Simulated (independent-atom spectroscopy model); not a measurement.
# Zr: electron backscattering and penetration

Material: Zr, density 6.51 g/cm³ (nominal value). Simulated by single-scattering Monte Carlo in a thick homogeneous target (6000 tracks per energy, so values carry statistical noise): Dirac partial-wave elastic cross sections of free atoms and continuous slowing down by the Joy-Luo formula, without straggling or secondary electrons. Tracks are followed down to 3 % of the beam energy or 100 eV, whichever is larger.

Beam tilt 45° from the normal.

| beam (keV) | backscatter coefficient | mean exit energy / beam energy | depth holding 99 % of tracks (nm) | median deposition depth (nm) | radius holding 90 % of exits (nm) |
| --- | --- | --- | --- | --- | --- |
| 10 | 0.46 | 0.76 | 440 | 120 | 260 |
| 20 | 0.46 | 0.76 | 1400 | 370 | 770 |
| 25 | 0.46 | 0.77 | 1900 | 550 | 1100 |

Run: 2.1 s of CPU time on 1 thread of Intel(R) Xeon(R) Processor @ 2.60GHz (shared host), peak memory 0.87 GiB.
